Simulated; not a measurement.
K2HgO2 in space group I4/mmm (No. 139; Hg on 2a, O on 4e, K on 4e) at seven volumes, the unnamed program at the PBE level (PAW), shape and atoms relaxed at each. One row is withheld.

| V (Å³/atom) | P (GPa) | gap on the k-mesh (eV) |
|---|---|---|
| 20.452 | 3.07 | 2.15 |
| 21.126 | ? | ? |
| 21.800 | 0.83 | 2.23 |
| 22.475 | 0.00 | 2.19 |
| 23.149 | -0.68 | 2.16 |
| 23.823 | -1.25 | 2.12 |
| 24.497 | -1.70 | 2.08 |

Q: Fit the shown pressures and predict the withheld one.

A: P = (3/2)B₀(x^(7/2) − x^(5/2))[1 + (3/4)(B′ − 4)(x − 1)] with x = (V₀/V)^(2/3). Least squares on the six rows gives V₀ = 22.474 Å³/atom, B₀ = 25.1 GPa, B′ = 5.54. At V = 21.126, x = 1.0421 and P = 1.84 GPa. The run itself gave 1.84 GPa.

Q: Do the same for the gap.

A: A parabola in y = ln(V/V₀) gives E_g = 2.20 + (-0.6)y + (-11)y² eV; at y = -0.0619 that is 2.19 eV. The run gave 2.21 eV.

The workflow started from an entry of the Crystallography Open Database (COD). Whether it is the stable phase at ambient conditions was not checked. The cell was relaxed with PBE under the symmetry of its start; its stability against distortions is not shown here. Scalar-relativistic: spin–orbit coupling is off unless named, which matters more the heavier the elements.

Potentials: the later of the program's two PAW sets.
